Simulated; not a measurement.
Ag (diamond, space group No. 227) at seven volumes, plane-wave PAW PBEsol, scaled uniformly. One row is withheld.

```json
[
 {"V (Å³/atom)": "25.080", "P (GPa)": "5.08"},
 {"V (Å³/atom)": "25.906", "P (GPa)": "3.05"},
 {"V (Å³/atom)": "26.733", "P (GPa)": "1.38"},
 {"V (Å³/atom)": "27.560", "P (GPa)": "0.01"},
 {"V (Å³/atom)": "28.387", "P (GPa)": "?"},
 {"V (Å³/atom)": "29.214", "P (GPa)": "-2.05"},
 {"V (Å³/atom)": "30.040", "P (GPa)": "-2.81"}
]
```

Q: Fit the shown pressures and predict the withheld one.

A: P = (3/2)B₀(x^(7/2) − x^(5/2))[1 + (3/4)(B′ − 4)(x − 1)] with x = (V₀/V)^(2/3). Least squares on the six rows gives V₀ = 27.565 Å³/atom, B₀ = 41.4 GPa, B′ = 5.52. At V = 28.387, x = 0.9806 and P = -1.12 GPa. The run itself gave -1.13 GPa.

Space group Fd-3m (diamond). The start of the workflow was typed in or built on a structure type; neither database checked (COD, Materials Project) lists it. It is not the phase usual at ambient conditions (space group No. 225). Symmetry was held in the PBEsol relaxation. At this level the phase is mechanically unstable. The run is not spin-polarised.

Potentials: the earlier of the program's two PAW sets. The files were generated under PBE; for other functionals the program regenerates the frozen cores, and for LDA and PBEsol the local potential too.
